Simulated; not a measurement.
CaF₂:
```cif
data_Ca2F4
_chemical_formula_sum 'Ca2 F4'
_space_group_name_H-M_alt 'Pmc21'
_space_group_IT_number 26
_space_group_name_Hall 'P 2c -2'
_cell_length_a 3.50863
_cell_length_b 4.13374
_cell_length_c 5.92931
_cell_angle_alpha 90.000
_cell_angle_beta 90.000
_cell_angle_gamma 90.000
loop_
_atom_site_label
_atom_site_type_symbol
_atom_site_symmetry_multiplicity
_atom_site_Wyckoff_symbol
_atom_site_fract_x
_atom_site_fract_y
_atom_site_fract_z
_atom_site_occupancy
Ca1 Ca 2 a 0.00000 0.14365 0.70211 1
F1 F 2 b 0.50000 0.08640 0.97940 1
F2 F 2 a 0.00000 0.36799 0.35150 1
```

Relaxed at zero pressure with the unnamed program at the HSE06 level (PAW).

### Question
The volume is lowered by 3 % and shape and atoms relax at that volume. What pressure results, and how do the axes share the change?

### Answer
2.3 GPa; a -1.4 %, b -0.8 %, c -0.8 %; the energy rises by 3 meV/atom.

### Question
The gap sampled on the k-mesh is 8.56 eV before. And after?

### Answer
8.66 eV.

### Question
Give the new structure.

### Answer

Space group Pmc2₁ (No. 26); a = 3.4594 Å, b = 4.0997 Å, c = 5.8817 Å, α = 90.00°, β = 90.00°, γ = 90.00°

```tsv
atom	site	symmetry	x	y	z
Ca	2a	m..	0.0000	0.1442	0.7018
F	2b	m..	0.5000	0.0908	0.9801
F	2a	m..	0.0000	0.3676	0.3511
```

The phase is kept; no other phase was compared at this pressure.

Space group Pmc2_1. The first step of the workflow began from a Materials Project structure, measured or hypothetical; the Crystallography Open Database copy checked does not list it. It is not the phase usual at ambient conditions (space group No. 225). The cell was relaxed with HSE06 under the symmetry of its start; its stability against distortions is not shown here.

Potentials: the later of the program's two PAW sets.
